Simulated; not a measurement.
PbS (R3m) at seven volumes, r²SCAN in a plane-wave PAW code, shape and atoms relaxed at each. Up to the zero-pressure volume the cells are rock salt but for a tiny remainder; in the three larger ones Pb and S move off centre along the threefold axis, further with each step. One row is withheld.

```tsv
V (Å³/atom)	P (GPa)	gap on the k-mesh (eV)
24.257	?	?
25.057	4.08	0.44
25.856	1.88	0.58
26.656	0.00	0.69
27.456	-1.38	0.84
28.256	-2.16	1.04
29.055	-2.73	1.20
```

Problem. Fit the shown pressures and predict the withheld one.

Solution. P = (3/2)B₀(x^(7/2) − x^(5/2))[1 + (3/4)(B′ − 4)(x − 1)] with x = (V₀/V)^(2/3). Least squares on the six rows gives V₀ = 26.656 Å³/atom, B₀ = 50.0 GPa, B′ = 9.72. At V = 24.257, x = 1.0649 and P = 7.28 GPa. The run itself gave 6.67 GPa. The fit spans undistorted and distorted cells, so its B₀ and B′ are not those of rock-salt PbS.

Problem. Do the same for the gap.

Solution. A parabola in y = ln(V/V₀) gives E_g = 0.70 + (4.8)y + (12)y² eV; at y = -0.0943 that is 0.35 eV. The run gave 0.29 eV, The parabola, too, was fitted across the onset of the off-centre distortion, so it is no safe guide to the compressed rock-salt cells.

The zero-pressure cell lies within 0.08 Å of space group Fm-3m (rock salt), so its lower symmetry may be a remainder of the relaxation; that of the three larger cells is a real distortion. The r²SCAN relaxation kept the symmetry of its start. Scalar-relativistic: spin–orbit coupling is off unless named, which matters more the heavier the elements.

Potentials: the later of the program's two PAW sets.
